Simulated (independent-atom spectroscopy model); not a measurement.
Ion backscattering of DyCoGe

Material: DyCoGe, density 9.35 g/cm³ (from a DFT-relaxed cell). Calculated for a thin film: kinematic factor at the mean atomic weight, Rutherford cross section in the laboratory frame with L'Ecuyer screening, area = atoms × cross section. Energy loss, isotope splitting and nuclear resonances are left out, resolution is ideal, and atoms about as light as the ion give no peak.

Conditions: 2 MeV ⁴He ions, scattering angle 160°.

| energy (keV) | assignment | relative intensity | kinematic factor | cross section (b/sr) |
| --- | --- | --- | --- | --- |
| 1536 | Co | 16.8 | 0.7681 | 0.991 |
| 1615 | Ge | 23.6 | 0.8073 | 1.40 |
| 1818 | Dy | 100.0 | 0.9089 | 5.91 |

Q: How do the shares of the listed intensity compare with the atomic fractions?

A: Dy: 71.2 % of the intensity, 33.3 % of the atoms; Ge: 16.8 % of the intensity, 33.3 % of the atoms; Co: 11.9 % of the intensity, 33.3 % of the atoms. The Rutherford cross section grows roughly as Z².
